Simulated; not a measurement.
A starting guess for Re2C:

```xyz
3
Lattice="2.9576 0.0000 0.0000 -1.4788 2.5614 0.0000 0.0000 0.0000 4.7713" Properties=species:S:1:pos:R:3 pbc="T T T"
C      0.0000     0.0000     0.0000
Re     0.0000     1.7076     1.2024
Re     1.4788     0.8538     3.5689
```

Q: What pressure and largest force component does the unnamed program at the r²SCAN level (PAW) find here?

A: -3.3 GPa and 1.03 eV/Å.

Q: Cell and atoms are relaxed under the start's symmetry. What changes?

A: The volume shrinks by 3.4 % and the energy changes by -105 meV/atom; space group P-3m1. Structure at the end of this first relaxation, on a coarse k-mesh:
```xyz
3
Lattice="2.8383 0.0000 0.0000 -1.4191 2.4580 0.0000 0.0000 0.0000 5.0045" Properties=species:S:1:pos:R:3 pbc="T T T"
C      0.0000     0.0000     0.0000
Re     0.0000     1.6387     1.3666
Re     1.4191     0.8193     3.6379
```

A made-up cell: these elements were put on the sites of a structure type; neither database checked (COD, Materials Project) lists it. Whether it is the stable phase at ambient conditions was not checked. Symmetry was held in the r²SCAN relaxation; its stability against distortions is not shown here. The run is not spin-polarised. Scalar-relativistic: spin–orbit coupling is off unless named, which matters more the heavier the elements.

Potentials: the earlier of the program's two PAW sets. The files were generated under PBE; for other functionals the program regenerates the frozen cores, and for LDA and PBEsol the local potential too.
